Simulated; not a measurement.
**ThBr2 (fluorite structure)**

The computed numbers are results of PBEsol, scalar-relativistic (no spin polarisation) in a plane-wave PAW code at 420 eV, Γ-centred 8×8×8 mesh, 0.05 eV Gaussian smearing. The datasets are the program's generated set soft_2.

```yaml
crystal:
  lattice:
    - [0.00000, 3.49635, 3.49635]
    - [3.49635, 0.00000, 3.49635]
    - [3.49635, 3.49635, 0.00000]
  atoms:
    - { symbol: Th, position: [0.00000, 0.00000, 0.00000] }
    - { symbol: Br, position: [0.25000, 0.25000, 0.25000] }
    - { symbol: Br, position: [0.75000, 0.75000, 0.75000] }
```

This is a trial structure made by placing the elements on a prototype's sites, so it needn't be the stable form.

The cell above was scaled in volume, its shape and atoms being fixed by the lattice's symmetry. Energies are counted from the cell above.

Cell and atoms are those of this level's equilibrium.

```csv
V (Å³/atom),ΔE (meV/atom),P (GPa)
27.35,10.0,2.9
27.92,?,?
28.49,0.0,0.0
29.06,2.0,-1.2
29.63,8.1,-2.2
```

(1) Fill in the withheld row.

(2) What do the points give for the equilibrium volume, the bulk modulus and its pressure derivative (third-order Birch–Murnaghan)?

Answers:

(1) ΔE (meV/atom): 2.4, P (GPa): 1.4.

(2) V0 = 28.51 Å³/atom, B0 = 63 GPa, B0′ = 4.9.

B0·V0 = 63.0 GPa × 28.51 Å³ = 11.21 eV/atom sets the scale: near the minimum ΔE ≈ ½ B0 V0 x², with x = V/V0 − 1, and a pressure of 0.6 GPa squeezes the volume by about 1 %. At the ends of the curve: x = −4.0 % predicts 9.2 meV/atom and the run gives 10.0; x = +3.9 % predicts 8.7 meV/atom and the run gives 8.1. Compression costs more and expansion less than the parabola says, since the crystal stiffens as it shrinks; B0′ measures that.

Scalar-relativistic only: spin–orbit splittings of the heavy atoms' levels are missing. The run is a metal.

Cost: 5 of the runs behind this (PBEsol single point; inputs of 3 atoms) took 0.84 to 3.4 s of wall time each (median 0.92 s), on 4 threads (processor not recorded). Launch command: `dft run input.yaml --threads 4 --pin off --max-ram 4096MiB --backend cpu --events-out ev --progress --plain --runs-dir out`. The program was a development build.
